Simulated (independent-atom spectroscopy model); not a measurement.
X-ray reflectivity of Cr / SiO₂

Calculated: specular X-ray reflectivity by Parratt recursion with Névot-Croce roughness and Henke factors; no beam divergence or background; θ is the grazing angle of incidence, not 2θ. Photon energy 17479.3 eV; layers from the top.

```
layer  density (g/cm³)  thickness (nm)  roughness of its top (nm)
   Cr             6.99             4.8                       0.89
 SiO₂              2.2       substrate                       0.26
```

(θ (°), log₁₀ R): (0.100, -0.07), (0.150, -0.49), (0.200, -0.86), (0.250, -1.27), (0.300, -1.74), (0.350, -2.32), (0.400, -3.12), (0.450, -4.44), (0.500, -3.82), (0.550, -3.55), (0.600, -3.55), (0.650, -3.69), (0.700, -3.92), (0.750, -4.21), (0.800, -4.47), (0.850, -4.64), (0.900, -4.73), (0.950, -4.79), (1.000, -4.87), (1.050, -4.98), (1.100, -5.10), (1.150, -5.22), (1.200, -5.34), (1.250, -5.45), (1.300, -5.55), (1.350, -5.65), (1.400, -5.75), (1.450, -5.86), (1.500, -5.96), (1.550, -6.06), (1.600, -6.16), (1.650, -6.26), (1.700, -6.35), (1.750, -6.45), (1.800, -6.55), (1.850, -6.65), (1.900, -6.75), (1.950, -6.85), (2.000, -6.95), (2.050, -7.05), (2.100, -7.15), (2.150, -7.25), (2.200, -7.35), (2.250, -7.45), (2.300, -7.55), (2.350, -7.66), (2.400, -7.76), (2.450, -7.86), (2.500, -7.97), (2.550, -8.07)

The reflectivity stays below one half from 0.15° on. Away from its ends the grid shows 1 minimum deeper than 0.02 in log₁₀ R, and log₁₀ R is -8.1 at 2.55°.
